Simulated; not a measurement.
Values for one crystal, relaxed and computed with HSE06 in a plane-wave PAW code; other levels are named.

| Item | Value |
|---|---|
| Volume per atom | 12.66 Å³ |
| Band gap | 3.60 eV (indirect) |
| Bulk modulus (Birch–Murnaghan fit) | 213 GPa |
| Pressure derivative B′ | 4.4 |
| Conduction-band minimum | at Γ |
| Valence-band maximum | at R |
| Smallest direct gap on the standard path | 4.26 eV |

**Question.** Which compound is it?
A) SnO2, rutile
B) La2O3, La2O3 or Ni2Al3 type
C) VO2, rutile
D) KTaO3, cubic perovskite

**Answer.** D, KTaO3, cubic perovskite

Space group Pm-3m (cubic perovskite). The cell was relaxed with HSE06 under the symmetry of its start. The run is not spin-polarised. The hybrid was solved on a coarse mesh, the path and, where they were found, the r²SCAN edge points; its band edges are the extreme levels among these. Spin–orbit coupling is left out wherever it is not named.

Potentials: the earlier of the program's two PAW sets. The files were generated under PBE; for other functionals the program regenerates the frozen cores, and for LDA and PBEsol the local potential too.
